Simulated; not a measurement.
CsCl (rock salt, Fm-3m) under volume change, LDA in a plane-wave PAW code, scaled uniformly. Gaps are read on a Γ-centred 7×7×7 k-mesh, which misses zone-boundary points such as X, so the true gap can be smaller, and the volume at which the band edge changes can differ.

```json
[
 {"V (Å³/atom)": "34.778", "E − E(relaxed) (meV/atom)": "…", "P (GPa)": "…", "gap on the k-mesh (eV)": "…"},
 {"V (Å³/atom)": "35.924", "E − E(relaxed) (meV/atom)": "…", "P (GPa)": "…", "gap on the k-mesh (eV)": "…"},
 {"V (Å³/atom)": "37.071", "E − E(relaxed) (meV/atom)": "2.2", "P (GPa)": "0.64", "gap on the k-mesh (eV)": "4.80"},
 {"V (Å³/atom)": "38.218", "E − E(relaxed) (meV/atom)": "0.0", "P (GPa)": "0.00", "gap on the k-mesh (eV)": "4.74"},
 {"V (Å³/atom)": "39.364", "E − E(relaxed) (meV/atom)": "2.0", "P (GPa)": "-0.53", "gap on the k-mesh (eV)": "4.69"},
 {"V (Å³/atom)": "40.511", "E − E(relaxed) (meV/atom)": "7.4", "P (GPa)": "-0.97", "gap on the k-mesh (eV)": "4.63"},
 {"V (Å³/atom)": "41.657", "E − E(relaxed) (meV/atom)": "15.7", "P (GPa)": "-1.33", "gap on the k-mesh (eV)": "4.57"}
]
```

Question: Complete the blanks.

Answer: 
- 35.924, E − E(relaxed) (meV/atom): 9.4
- 35.924, P (GPa): 1.41
- 35.924, gap on the k-mesh (eV): 4.86
- 34.778, E − E(relaxed) (meV/atom): 22.8
- 34.778, P (GPa): 2.34
- 34.778, gap on the k-mesh (eV): 4.76

Question: What does a third-order Birch–Murnaghan fit give for V₀, B₀ and B′?

Answer: V₀ = 38.21 Å³/atom, B₀ = 19.4 GPa, B′ = 5.3.

The workflow started from a Materials Project entry (that database holds measured and hypothetical structures alike); the Crystallography Open Database files this formula in space group No. 225, but the cells were not matched. It is not the phase usual at ambient conditions (space group No. 221). The LDA relaxation kept the symmetry of its start; its stability against distortions is not shown here. Scalar-relativistic: spin–orbit coupling is off unless named, which matters more the heavier the elements.

Potentials: the later of the program's two PAW sets.
